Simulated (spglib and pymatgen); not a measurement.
Data:

```cif
data_BaO2
_chemical_formula_sum 'Ba1 O2'
_space_group_name_H-M_alt 'P 1'
_space_group_IT_number 1
_cell_length_a 4.38879
_cell_length_b 4.38879
_cell_length_c 4.38879
_cell_angle_alpha 128.143
_cell_angle_beta 128.143
_cell_angle_gamma 76.394
loop_
_space_group_symop_operation_xyz
  'x, y, z'
loop_
_atom_site_label
_atom_site_type_symbol
_atom_site_fract_x
_atom_site_fract_y
_atom_site_fract_z
_atom_site_occupancy
Ba1 Ba 0.00000 0.00000 0.00000 1
O1 O 0.39166 0.39166 0.00000 1
O2 O 0.60834 0.60834 0.00000 1
```

Task: Find the space group, the conventional cell and the occupied Wyckoff positions.

Result: Tetragonal, point group 4/mmm, Pearson symbol tI6; the primitive cell holds 3 atoms. Sites, in one of the equivalent choices of origin:

Space group I4/mmm (No. 139); a = 3.8380 Å, b = 3.8380 Å, c = 6.8982 Å, α = 90.00°, β = 90.00°, γ = 90.00°

```json
[
 {"atom": "Ba", "site": "2a", "symmetry": "4/mmm", "x": "0.0000", "y": "0.0000", "z": "0.0000"},
 {"atom": "O", "site": "4e", "symmetry": "4mm", "x": "0.0000", "y": "0.0000", "z": "0.3917"}
]
```

Structure: Materials Project mp-1105, relaxed with DFT. By spglib and pymatgen, symprec 0.01 Å.
